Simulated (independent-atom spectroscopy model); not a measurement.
**Photoelectron survey of BaAg₂As₂**

Material: BaAg₂As₂, density 7.256 g/cm³ (from a cell in the Crystallography Open Database). Simulated survey. Each area is atoms × Dirac-Hartree-Slater cross section × dipole angular factor (unpolarised light) × TPP-2M mean free path, with flat transmission and tabulated elemental binding energies, so there are no chemical shifts. The TPP-2M gap parameter is set to 0, which shortens the paths if the solid is an insulator. At this photon energy non-dipole terms are ignored and TPP-2M is extrapolated. Listed are full shells bound by more than 14 eV, with kinetic energy above 150 eV and area above 1 % of the strongest (a doublet is listed only if both partners pass the cuts on binding and kinetic energy, and then whole if its stronger partner passes 1 %); Auger lines and the 2s levels of N, O and F are left out, and shallow levels are bands in real solids.

Conditions: photon energy 9251.7 eV, 60° between source and analyser.

| binding energy (eV) | assignment | relative intensity |
| --- | --- | --- |
| 58.3 | Ag 4p3/2 | 3.7 |
| 63.7 | Ag 4p1/2 | 2.1 |
| 89.9 | Ba 4d5/2 | 1.3 |
| 92.6 | Ba 4d3/2 | 0.97 |
| 97.0 | Ag 4s | 4.1 |
| 141.2 | As 3p3/2 | 3.6 |
| 146.2 | As 3p1/2 | 2.0 |
| 178.6 | Ba 4p3/2 | 5.0 |
| 192.0 | Ba 4p1/2 | 2.9 |
| 204.7 | As 3s | 6.6 |
| 253.5 | Ba 4s | 4.0 |
| 368.3 | Ag 3d5/2 | 4.0 |
| 374.0 | Ag 3d3/2 | 2.9 |
| 573.0 | Ag 3p3/2 | 21.6 |
| 603.8 | Ag 3p1/2 | 12.4 |
| 719.0 | Ag 3s | 20.1 |
| 780.5 | Ba 3d5/2 | 6.7 |
| 795.7 | Ba 3d3/2 | 5.0 |
| 1063.0 | Ba 3p3/2 | 22.3 |
| 1137.0 | Ba 3p1/2 | 12.9 |
| 1293.0 | Ba 3s | 15.6 |
| 1323.6 | As 2p3/2 | 23.2 |
| 1359.1 | As 2p1/2 | 12.8 |
| 1527.0 | As 2s | 37.3 |
| 3351.0 | Ag 2p3/2 | 100.0 |
| 3524.0 | Ag 2p1/2 | 56.5 |
| 3806.0 | Ag 2s | 71.7 |
| 5247.0 | Ba 2p3/2 | 77.5 |
| 5624.0 | Ba 2p1/2 | 42.3 |
| 5989.0 | Ba 2s | 34.3 |

Question: How do the shares of the listed intensity compare with the atomic fractions?

Answer: Ag: 48.6 % of the intensity, 40.0 % of the atoms; Ba: 37.5 % of the intensity, 20.0 % of the atoms; As: 13.9 % of the intensity, 40.0 % of the atoms. Subshell cross sections and mean free paths differ from peak to peak.
